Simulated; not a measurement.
IrW:
```
CELL_PARAMETERS angstrom
      3.12156     0.00000     0.00000
      0.00000     3.12156     0.00000
      0.00000     0.00000     3.12156
ATOMIC_POSITIONS crystal
  Ir 0.00000 0.00000 0.00000
  W  0.50000 0.50000 0.50000
```

Relaxed with PBEsol. Special points in fractions of this cell's reciprocal vectors: Γ (0.000, 0.000, 0.000); X (0.000, 0.500, 0.000); M (0.500, 0.500, 0.000); R (0.500, 0.500, 0.500).

List the band energies nearest the Fermi level at these points for the unnamed program at the PBEsol with spin–orbit coupling level (PAW).

In eV from the Fermi level; about four levels below and three above (degenerate sets whole), none deeper than 8.9 eV; points with the same levels are listed once.

| k | below | above |
|---|---|---|
| Γ | -3.42 -3.42 -3.42 -3.42 -2.71 -2.71 | 0.59 0.59 0.59 0.59 |
| X | -1.25 -1.25 -0.70 -0.70 | 0.23 0.23 1.30 1.30 |
| M | -0.22 -0.22 -0.20 -0.20 | 1.09 1.09 2.94 2.94 |
| R | -0.42 -0.42 -0.42 -0.42 | 3.18 3.18 3.18 3.18 |

Space group Pm-3m (CsCl type). The start of the workflow was typed in or built on a structure type; neither database checked (COD, Materials Project) lists it. COD files the formula under space group No. 51, so this cell is another polymorph or a model. Whether it is the stable phase at ambient conditions was not checked. The PBEsol relaxation kept the symmetry of its start. At this level the phase is dynamically unstable (imaginary phonons). No spin polarisation was allowed. Its formation energy is positive at this level, so the cell may be metastable or incomplete.

Potentials: the earlier of the program's two PAW sets. The files were generated under PBE; for other functionals the program regenerates the frozen cores, and for LDA and PBEsol the local potential too.
